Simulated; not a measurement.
An input:

Input:
```yaml
crystal:
  lattice:
    - [0.0, 2.694, 2.694]
    - [2.694, 0.0, 2.694]
    - [2.694, 2.694, 0.0]
  atoms:
    - { symbol: Cd, position: [0.0, 0.0, 0.0] }
    - { symbol: F, position: [0.25, 0.25, 0.25] }
    - { symbol: F, position: [0.75, 0.75, 0.75] }
kpoints:
  mp_grid: { grid: [8, 8, 8] }
basis: { xc_grid: 2 }
hamiltonian:
  xc: pbe
  pseudopotentials: { kind: paw }
scf:
  occupations: { method: gaussian, width: 0.05 }
relax:
  f_tol: 0.02
  max_steps: 150
  cell: {}
output: { eigenvalues: true }
```

Q: How many symmetry operations and irreducible k-points will the run report?

A: 48 operations, 29 of 512 k-points.

Q: With a cutoff of 420 eV, how many plane waves at Γ in the starting cell, before it relaxes?

A: 749.

It took around 9 core-seconds (rough) on shared server cores.

Space group Fm-3m (fluorite). The cell was relaxed with PBE under the symmetry of its start.

Potentials: the later of the program's two PAW sets.

The program is a plane-wave DFT code.
